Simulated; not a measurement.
TaSb₂ (space group C2/m)

```xyz
6
Lattice="5.0759 -1.8053 0.0000 5.0759 1.8053 0.0000 -4.1606 0.0000 7.0947" Properties=species:S:1:pos:R:3 pbc="T T T"
Ta     5.2443     0.0000     5.7588
Ta     0.7469     0.0000     1.3359
Sb    -0.7217     0.0000     3.7944
Sb     6.7129     0.0000     3.3003
Sb     3.6421     0.0000     0.8058
Sb     2.3491     0.0000     6.2889
```

The slice is a (100) plane (indices of the conventional cell) through the point (0.148, 0.148, 0.535) (fractional), spanned by u = [1 -1 0] and v = [001] in vectors of this cell: u (3.61 Å) and v (8.22 Å, at 90° to u). It covers one period; positions are fractions (u, v).

Level of theory: LDA (plane waves to 420 eV, PAW, scalar-relativistic). k mesh 14×14×7. Near the nuclei the fields are pseudised (PAW); where an atom keeps semicore shells as valence, they peak there. At this level the valence and conduction bands of TaSb2 overlap by about 0.31 eV, so it has no gap. Spin-orbit coupling is left out, though Sb and Ta are heavy. TaSb2 is run without spin polarisation. TaSb2 was relaxed with its symmetry unable to fall. This structure of TaSb2 comes from the Materials Project and wasn't matched to a measured cell, so whether it has been observed is unchecked.

Three fields on this plane, each scaled to ten steps between its own extremes (0 low, 9 high; the total valence density on a logarithmic scale, the potential cut 8 eV below its top; x marks points blanked near nuclei; v = 0 in the bottom row):

Map A
```
|xxxx64246xxx|
|xxx8532358xx|
|xx964212469x|
|887532123578|
|776432223467|
|886543334568|
|xx964434469x|
|xxx9544459xx|
|xxxx64446xxx|
|xxxx64446xxx|
|xxxx65456xxx|
|xxx8655568xx|
|x98777777789|
|666788988766|
|45679xxx9765|
|3468xxxxx864|
|2369xxxxx963|
|1258xxxxx852|
|0147xxxxx741|
|01358xxx8531|
|002467876420|
|112345554321|
|333333433333|
|765443334456|
|xx865333568x|
|xxx8643468xx|
|xxxx74347xxx|
|xxxx74347xxx|
```

Map B
```
|xxxx27872xxx|
|xxx0488840xx|
|xx026898620x|
|004689998640|
|335789998753|
|001578987510|
|xx005898500x|
|xxx0378730xx|
|xxxx07870xxx|
|xxxx06860xxx|
|xxxx27872xxx|
|xxx0478740xx|
|x00245454200|
|123300000332|
|66500xxx0056|
|8740xxxxx047|
|8730xxxxx037|
|9840xxxxx048|
|9850xxxxx058|
|99740xxx0479|
|999752125799|
|999987778999|
|678899899887|
|014789998741|
|xx037898730x|
|xxx0489840xx|
|xxxx27972xxx|
|xxxx17871xxx|
```

Map C
```
|xxxx64246xxx|
|xxx5521255xx|
|xx674101476x|
|999631013699|
|886421112468|
|332222222223|
|xx312343213x|
|xxx2145412xx|
|xxxx13531xxx|
|xxxx13531xxx|
|xxxx25652xxx|
|xxx2489842xx|
|x32599999523|
|125986668952|
|23785xxx5873|
|2476xxxxx674|
|1365xxxxx563|
|0255xxxxx552|
|0156xxxxx651|
|00477xxx7740|
|002699999620|
|112469996421|
|444344544344|
|667653335676|
|xx687535786x|
|xxx6864686xx|
|xxxx76467xxx|
|xxxx66366xxx|
```

Q: Assign the maps to these fields: electron localisation function (ELF); valence electron density; electrostatic potential energy of an electron, from the cell's mean.

A: A is the valence electron density; B is the electrostatic potential energy of an electron, from the cell's mean; C is the electron localisation function (ELF).
